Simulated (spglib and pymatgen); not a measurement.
Simulated powder pattern, Fe Kα, λ = 1.93735 Å (kinematic, ideal powder, no thermal factors, no anomalous dispersion; the 14 strongest lines at most, above 1 %, up to 2θ = 90°):

```
2θ (°)  I/Imax (%)
------  ----------
33.54          100
38.92           40
43.74          4.8
48.16          5.3
56.22           13
59.97          1.5
67.07          7.4
70.49          2.2
73.83          3.8
77.11          5.8
86.76          3.4
89.94          1.4
```

Problem. Which structure gives this pattern?
A. N2, P6₃/mmc (No. 194), a = b = 4.1672 Å, c = 7.0060 Å, α = β = 90.00°, γ = 120.00°
B. N2, P2₁3 (No. 198), a = b = c = 5.8151 Å, α = β = γ = 90.00°
C. N2, P4₂/mnm (No. 136), a = b = 4.0841 Å, c = 5.3459 Å, α = β = γ = 90.00°
D. N2, Pa-3 (No. 205), a = b = c = 5.5605 Å, α = β = γ = 90.00°

Solution. B, N2, P2₁3 (No. 198), a = b = c = 5.8151 Å, α = β = γ = 90.00°

Other candidates: N2, DFT-relaxed, Materials Project mp-570747; N2, DFT-relaxed, Materials Project mp-672233; N2, DFT-relaxed, Materials Project mp-25.

Structure: Materials Project mp-154, relaxed with DFT. Worked out with spglib and pymatgen to 0.01 Å.
